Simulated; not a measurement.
# SnO2 with phosphorus replacing O: gradients before and after relaxing the atoms

Start: a supercell of SnO2 (rutile type, P4_2/mnm) built from a measured structure from the Crystallography Open Database (COD), with all atoms left at the host's positions.

Space group Pmm2 (No. 25); a = 6.7005, b = 9.5595, c = 6.7005 Å.

```csv
site,Wyckoff,site symmetry,x,y,z
Sn1,1a,mm2,0.0000,0.0000,0.0000
Sn2,2g,m..,0.0000,0.3333,0.0000
Sn4,1c,mm2,0.5000,0.0000,0.5000
Sn5,2h,m..,0.5000,0.3333,0.5000
Sn7,2g,m..,0.0000,0.1667,0.5000
Sn8,1b,mm2,0.0000,0.5000,0.5000
Sn10,2h,m..,0.5000,0.1667,0.0000
Sn11,1d,mm2,0.5000,0.5000,0.0000
P,1a,mm2,0.0000,0.0000,0.3071
O14,2g,m..,0.0000,0.3333,0.3071
O16,1c,mm2,0.5000,0.0000,0.8071
O17,2h,m..,0.5000,0.3333,0.8071
O19,4i,1,0.3071,0.1667,0.5000
O20,2f,.m.,0.3071,0.5000,0.5000
O22,4i,1,0.8071,0.1667,0.0000
O23,2f,.m.,0.8071,0.5000,0.0000
O25,1a,mm2,0.0000,0.0000,0.6929
O26,2g,m..,0.0000,0.3333,0.6929
O28,1c,mm2,0.5000,0.0000,0.1929
O29,2h,m..,0.5000,0.3333,0.1929
```

One atom of each set is listed; the run and its k-mesh use a cell of 36 atoms with edges of 6.70, 6.70, 9.56 Å.

The numbers come from a DFT calculation (PBE, plane waves and PAW, scalar-relativistic, 420 eV cutoff, Γ-centred 3×3×2 k-points, Fermi–Dirac smearing 0.01 eV, cell charge -1).

The largest force at the start is 8.4 eV/Å. Relaxing the ions at fixed cell moves them by 0.250 Å at most (atom 1, Sn) and 0.116 Å rms.

```tsv
site	moved (Å)	first shell before	first shell after	V_zz before (10²¹ V/m²)	η before
Sn1	0.250	5 O at 2.05–2.06 Å, 1 P at 2.06 Å	5 O at 1.88–2.13 Å, 1 P at 2.20 Å	-27.2	0.29
Sn2	0.021	6 O at 2.05–2.06 Å	6 O at 2.02–2.05 Å	-5.49	0.82
Sn4	0.006	6 O at 2.05–2.06 Å	6 O at 2.05–2.08 Å	-6.55	0.60
Sn7	0.163	5 O at 2.05–2.06 Å, 1 P at 2.05 Å	5 O at 1.99–2.07 Å, 1 P at 2.28 Å	-26.0	0.12
Sn8	0.053	6 O at 2.05–2.06 Å	6 O at 2.00–2.04 Å	-5.70	0.48
Sn10	0.028	6 O at 2.05–2.06 Å	6 O at 2.03–2.09 Å	6.07	0.65
P	0.105	3 Sn at 2.05–2.06 Å	3 Sn at 2.20–2.28 Å	-5.45	0.19
O14	0.046	3 Sn at 2.05–2.06 Å	3 Sn at 2.00–2.06 Å	-9.67	0.36
O19	0.148	3 Sn at 2.05–2.06 Å	3 Sn at 2.02–2.08 Å	-9.84	0.18
O22	0.211	3 Sn at 2.05–2.06 Å	3 Sn at 2.03–2.13 Å	-9.98	0.32
```

Question: How do the gradients change?

Answer: 

| site | V_zz after | η after | change of V_zz |
| --- | --- | --- | --- |
| Sn1 | -34.6 | 0.21 | -7.47 |
| Sn2 | -5.22 | 0.25 | +0.27 |
| Sn4 | 7.69 | 0.36 | – |
| Sn7 | -19.54 | 0.26 | +6.51 |
| Sn8 | -4.57 | 0.15 | +1.13 |
| Sn10 | 7.55 | 0.10 | +1.48 |
| P | -7.92 | 0.12 | -2.47 |
| O14 | -9.38 | 0.56 | +0.29 |
| O19 | -10.25 | 0.21 | -0.41 |
| O22 | -9.96 | 0.45 | +0.02 |

The largest change of V_zz along a kept axis is on Sn1, from -27.2 to -34.6. In per cent, |V_zz| changes by -25 to +27 on Sn, +45 on P, -3 to +4 on O (all sites that start above 2, bar those whose gradient vanishes or changes sign or whose main axis turns by over 40°). Where |V_zz| stays above 0.1 and the axes keep their order, η moves most on Sn2, from 0.82 to 0.25. On Sn10, Sn8, P V_xx and V_yy change places (or their axes turn by over 50°), so the two values of η hide a larger change. On Sn4 the largest principal value lies along another axis in the second run, so the two V_zz can't be compared directly. The table leaves out 10 of the 20 sites, with |V_zz| up to 10.99; their tensors move by 1.17 at most along any direction. The statements above cover all sites. The host's own positions weren't relaxed first, so part of the change far from the defect can be the host's relaxation.

The run isn't spin-polarised, and a state with spin may lie lower. The defect repeats with the cell of 36 atoms, so it feels its images: sites between two images don't show the values beside a lone defect, and zeros or small values of η there can come from the images' arrangement. O and Sn carry a gradient in the pure host already, so the values there aren't the defect's effect alone. A uniform background compensates the cell's charge. The defect cell has no gap above 0.1 eV on its mesh, so the values can hang on the smearing and the k-mesh. Without spin–orbit coupling (the program notes it for Sn) the gradients can shift by some per cent, and by up to a factor of two, as the program warns.
Before: The cell keeps the host's lattice, where the PBE pressure is 22 GPa (in a charged cell this depends on the convention for the mean potential). The neighbours have not yet relaxed around the defect (largest force 8.4 eV/Å), so the values at and beside it are those of a strained start, not of the defect in a real crystal.
After: The relaxation keeps the site symmetry mm2 of the start, so the impurity can move only along its axis; a distortion that would localise the partly filled state isn't explored. The cell keeps the host's lattice, where the PBE pressure is 19 GPa (in a charged cell this depends on the convention for the mean potential).

Of two timed runs behind this (inputs of 36 atoms), the shorter took 65 s of wall time and the longer 4 min, on one thread of Intel Xeon 6975P-C (Granite Rapids). Launch command: `dft run input.yaml --threads 1 --pin off --max-ram 3072MiB --backend cpu --events-out ev --progress --plain --runs-dir out`. The machines were shared, and the program was a development build.
